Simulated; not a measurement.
AlP in space group P6_222 (No. 180; Al on 3d, P on 3c), a = b = 3.8209 Å, c = 8.6326 Å, α = β = 90.00°, γ = 120.00°.

Relaxed with PBEsol.

**Question.** Give the optical modes at the zone centre with their infrared activity from DFPT, PBEsol in a plane-wave PAW code.

**Answer.** Transverse frequencies, without the LO–TO term; a row sums one degenerate level.

```
ω (cm⁻¹)  degeneracy  IR ((D/Å)²/amu)     activity  symmetry
--------  ----------  ---------------  -----------  --------
105                1             0.00  IR-inactive        B1
108                2             6.32           IR        E1
110                1             0.00  IR-inactive        B2
262                1             0.00  IR-inactive        B1
282                2             0.00  IR-inactive        E2
344                2             0.08           IR        E1
406                1            33.56           IR        A2
413                2            66.83           IR        E1
437                2             0.00  IR-inactive        E2
468                1             0.00  IR-inactive        B2
```

**Question.** How high does the top mode go among those that the LO–TO term moves?

**Answer.** 473 cm⁻¹ for q along x, 473 cm⁻¹ for q along y, 460 cm⁻¹ for q along z.

The start of the workflow was typed in or built on a structure type; neither database checked (COD, Materials Project) lists it. It is not the phase usual at ambient conditions (space group No. 216). The PBEsol relaxation kept the symmetry of its start; of distortions, only those at the zone centre were tested.

Potentials: the earlier of the program's two PAW sets. The files were generated under PBE; for other functionals the program regenerates the frozen cores, and for LDA and PBEsol the local potential too.
